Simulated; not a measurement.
Input:

TiN:
```
TiN
1.0
    0.00000     2.10186     2.10186
    2.10186     0.00000     2.10186
    2.10186     2.10186     0.00000
N Ti
1 1
Direct
  0.00000   0.00000   0.00000
  0.50000   0.50000   0.50000
```

This is the PBEsol-relaxed structure.

All from DFT-PBEsol with PAW potentials, unless another level is named. Predict the electronic character.

metallic (no gap).

What about the density of states at the Fermi level?

0.40 states/eV per atom (mean over ±0.08 eV).

And the formation energy from the elements (no fitted shifts)?

-1.92 eV/atom.

Space group Fm-3m (rock salt). The PBEsol relaxation kept the symmetry of its start. The run is not spin-polarised. With an odd number of electrons in the cell and no spin polarisation, the count alone makes it a metal. The references are the lowest solids computed at this level, not always the standard phases (solids in place of the gases).

Potentials: the later of the program's two PAW sets.
